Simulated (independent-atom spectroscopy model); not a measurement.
Model calculation of the refractive index n = 1 − δ + i β from Henke atomic scattering factors, independent atoms; the tables cover 30 eV to 30 keV.

The intended calculation: HfRh₃, density 13.524 g/cm³, photon energy 1486.7 eV.

Problem. This was typed. What does the program do?

```yaml
formula: HfRh3
density: 13.524   # g/cm3
photon_energy: 1.4867   # eV
```

Solution. It refuses the input: photon energy outside the tables. The energy was typed in keV where eV is read. The sound input gives δ = 8.007e-04 and β = 1.947e-04.
